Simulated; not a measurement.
The start is a generated cell, TiNi placed in the AFLOW prototype AB_tI16_140_ab_h (B37, as in TlSe). The cell and all atomic positions are relaxed at zero pressure with PBEsol (plane waves to 420 eV, PAW, scalar-relativistic). The first steps use a coarse 8×8×8 k-mesh.

Starting cell:
```
CELL_PARAMETERS angstrom
     -3.13616     3.13616     2.73779
      3.13616    -3.13616     2.73779
      3.13616     3.13616    -2.73779
ATOMIC_POSITIONS crystal
  Ni 0.75000 0.75000 0.00000
  Ni 0.25000 0.25000 0.00000
  Ni 0.25000 0.75000 0.50000
  Ni 0.75000 0.25000 0.50000
  Ti 0.17900 0.67900 0.85800
  Ti 0.32100 0.17900 0.50000
  Ti 0.67900 0.82100 0.50000
  Ti 0.82100 0.32100 0.14200
```
Spin-polarised start, with parallel moments on Ni.

What symmetry does the relaxed structure have?

The space group goes from I4/mcm (No. 140) to Pm-3m (No. 221); the end is CsCl type, with 2 atoms in the primitive cell.

By how much does the energy per atom fall from start to end?

0.55 eV/atom.

How does the volume per atom move from start to end?

-2.7 %, from 13.46 to 13.11 Å³/atom.

How do the shortest distances between atoms change?

The closest pairs of elements (up to four, under 3.6 Å), start → end: Ni–Ti 2.10 → 2.57 Å; Ni–Ni 2.74 → 2.97 Å; Ti–Ti 3.01 → 2.97 Å.

What band gap does the relaxed structure have at this level?

Zero (metallic).

What magnetic moments remain?

Zero (the starting moments vanished).

Write out the relaxed structure.


```cif
data_NiTi
_chemical_formula_sum 'Ni1 Ti1'
_space_group_name_H-M_alt 'Pm-3m'
_space_group_IT_number 221
_space_group_name_Hall '-P 4 2 3'
_cell_length_a 2.97057
_cell_length_b 2.97057
_cell_length_c 2.97057
_cell_angle_alpha 90.000
_cell_angle_beta 90.000
_cell_angle_gamma 90.000
loop_
_atom_site_label
_atom_site_type_symbol
_atom_site_symmetry_multiplicity
_atom_site_Wyckoff_symbol
_atom_site_fract_x
_atom_site_fract_y
_atom_site_fract_z
_atom_site_occupancy
Ni1 Ni 1 a 0.00000 0.00000 0.00000 1
Ti1 Ti 1 b 0.50000 0.50000 0.50000 1
```

Final values are on a 16×16×16 k-mesh of the relaxed cell. The start holds a very short contact (Ni–Ti 2.10 Å). No spin polarisation in the result: the starting moments vanished. A magnetic state may lie lower.

The run could not lose the symmetry of its start.
